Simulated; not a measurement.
BeAg:
```xyz
2
Lattice="2.9094 0.0000 0.0000 0.0000 2.9094 0.0000 0.0000 0.0000 2.9094" Properties=species:S:1:pos:R:3 pbc="T T T"
Be     0.0000     0.0000     0.0000
Ag     1.4547     1.4547     1.4547
```

Relaxed with PBEsol. Special points in fractions of this cell's reciprocal vectors: Γ (0.000, 0.000, 0.000); X (0.000, 0.500, 0.000); M (0.500, 0.500, 0.000); R (0.500, 0.500, 0.500).

Q: List the band energies nearest the Fermi level at these points for PBEsol with spin–orbit coupling (plane waves, PAW).

A: In eV from the Fermi level; about four levels below and three above (degenerate sets whole), none deeper than 8.9 eV; points with the same levels are listed once.

```tsv
k	below	above
Γ	-4.75 -4.75 -4.75 -4.75 -4.41 -4.41	4.33 4.33 4.56 4.56 4.56 4.56
X	-4.52 -4.52 -2.37 -2.37	8.57 8.57 8.61 8.61
M	-2.50 -2.50 -2.28 -2.28	2.93 2.93 3.58 3.58
R	-3.84 -3.84 -3.84 -3.84	3.69 3.69 3.84 3.84
```

Space group Pm-3m (CsCl type). The start of the workflow was typed in or built on a structure type; neither database checked (COD, Materials Project) lists it. Its standing as an ambient phase is unchecked. The cell was relaxed with PBEsol under the symmetry of its start; of distortions, only those at the zone centre were tested. No spin polarisation was allowed.

Potentials: the earlier of the program's two PAW sets. The files were generated under PBE; for other functionals the program regenerates the frozen cores, and for LDA and PBEsol the local potential too.
